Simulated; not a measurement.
Mo2CO2:
```xyz
5
Lattice="2.8944 0.0000 0.0000 -1.4472 2.5066 0.0000 0.0000 0.0000 36.0000" Properties=species:S:1:pos:R:3 pbc="T T F"
O      0.0000     1.6711    15.4582
Mo     1.4472     0.8355    16.6252
C      0.0000     0.0000    18.0137
Mo     0.0000     1.6711    19.3423
O      0.0000     0.0000    20.5418
```
The layer is periodic in x and y and isolated along z.

Relaxed with r²SCAN+D4. Special points in fractions of this cell's reciprocal vectors: Γ (0.000, 0.000, 0.000); M (0.500, 0.000, 0.000); K (0.333, 0.333, 0.000).

Question: List the band energies nearest the Fermi level at these points for DFT-r²SCAN+D4 with spin–orbit coupling with PAW potentials.

Answer: In eV from the Fermi level; about four levels below and three above (degenerate sets whole), none deeper than 8.9 eV; points with the same levels are listed once.

| k | below | above |
|---|---|---|
| Γ | -0.53 -0.53 -0.33 -0.33 | 1.33 1.33 1.35 1.35 |
| M | -1.86 -1.86 -0.17 -0.17 | 2.04 2.04 2.40 2.40 |
| K | -3.65 -3.63 -0.77 -0.63 | 0.61 0.71 1.21 |

Space group P3m1 (M2XT2 MXene (mixed sites)-type). The layer was typed in or built on a layer type; whether it exists free-standing was not checked. The r²SCAN+D4 relaxation kept the symmetry of its start; whether a distortion lowers the energy is not shown. The run is not spin-polarised. No Hubbard U is applied.

Potentials: the later of the program's two PAW sets.
